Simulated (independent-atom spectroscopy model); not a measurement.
Calculated for a thin film: kinematic factor at the mean atomic weight, Rutherford cross section in the laboratory frame with L'Ecuyer screening, area = atoms × cross section. Energy loss, isotope splitting and nuclear resonances are left out, resolution is ideal, and atoms about as light as the ion give no peak. Conditions: 2 MeV ⁴He ions, scattering angle 120°.

Q: Which composition gives this spectrum?

| energy (keV) | relative intensity |
| --- | --- |
| 1277 | 5.5 |
| 1629 | 51.5 |
| 1747 | 100.0 |

In this model the signal per atom, relative to the largest, is 0.109 for the peak at 1277, 0.515 for the peak at 1629, 1.00 for the peak at 1747.

A. YAl₄Ni
B. Y₂AlNi₂
C. YAl₃Ni₂
D. YAlNi

A: B. Assignments: 1277 Al, 1629 Ni, 1747 Y. Intensity over signal per atom gives Al 5.5/0.109 ≈ 50, Ni 51.5/0.515 ≈ 100, Y 100.0/1.00 ≈ 100, in the ratio 1 : 2 : 2.
